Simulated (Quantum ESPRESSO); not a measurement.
**NaLi(BH$_{4}$)$_{2}$ (changed cell): field gradients at the nuclei**

```yaml
crystal:
  lattice:
    - [4.28069, 0.00000, 0.00000]
    - [0.00000, 4.28069, 0.00000]
    - [0.00000, 0.00000, 5.56970]
  atoms:
    - { symbol: Li, position: [0.50000, 0.50000, 0.50000] }
    - { symbol: Na, position: [0.00000, 0.00000, 0.00000] }
    - { symbol: B, position: [0.50000, 0.50000, 0.00000] }
    - { symbol: B, position: [0.00000, 0.00000, 0.50000] }
    - { symbol: H, position: [0.98924, 0.23615, 0.37617] }
    - { symbol: H, position: [0.23615, 0.01076, 0.62383] }
    - { symbol: H, position: [0.01076, 0.76385, 0.37617] }
    - { symbol: H, position: [0.76385, 0.98924, 0.62383] }
    - { symbol: H, position: [0.49306, 0.26630, 0.12676] }
    - { symbol: H, position: [0.73370, 0.49306, 0.87324] }
    - { symbol: H, position: [0.50694, 0.73370, 0.12676] }
    - { symbol: H, position: [0.26630, 0.50694, 0.87324] }
```
The cell was made here from a computed Materials Project entry: one of 2 Na replaced by Li, cell and atoms relaxed (PBE without dispersion, pw.x of a modified build of Quantum ESPRESSO, symmetry kept). The parent is NaBH4 in P-42₁c; whether this form has been observed was not checked. The swapped cell is a model, not a known phase. Stability against distortions was not tested.

Convention: |Vzz| is the largest principal value, η_Q = (Vxx − Vyy)/Vzz, |C_Q| = |eQVzz/h|. Cores are frozen. Against all-electron runs on small test molecules, this scheme's |Vzz| missed by −3 to +1 % on H. Na had no test against all-electron runs.

Quadrupole moments taken as inputs (sizes, barn, from the tables of PySCF and pymatgen): ⁷Li 0.0401, ²³Na 0.104, ¹¹B 0.0406, ²H 0.00286.

Task: What do the calculations give at each independent site (field gradients by the PAW reconstruction of the field gradient on a scalar-relativistic PBE ground state (Quantum ESPRESSO, JTH datasets), 30 Ha, k-mesh 5×5×4 through Γ)?

Result: 
| site | site symmetry | Vzz (a.u.) | η_Q | ∣C_Q∣ (MHz) |
|---|---|---|---|---|
| Li (atom 1) | -4 | under 0.02 | – | under 0.19 (⁷Li) |
| Na (atom 2) | -4 | -0.084 | 0.00 | 2.04 (²³Na) |
| B1 (atom 3) | -4 | under 0.02 | – | under 0.19 (¹¹B) |
| B2 (atom 4) | -4 | under 0.02 | – | under 0.19 (¹¹B) |
| H1 (atoms 5, 6, 7, 8) | 1 | 0.178 | 0.05 | 0.12 (²H) |
| H2 (atoms 9, 10, 11, 12) | 1 | 0.177 | 0.02 | 0.12 (²H) |
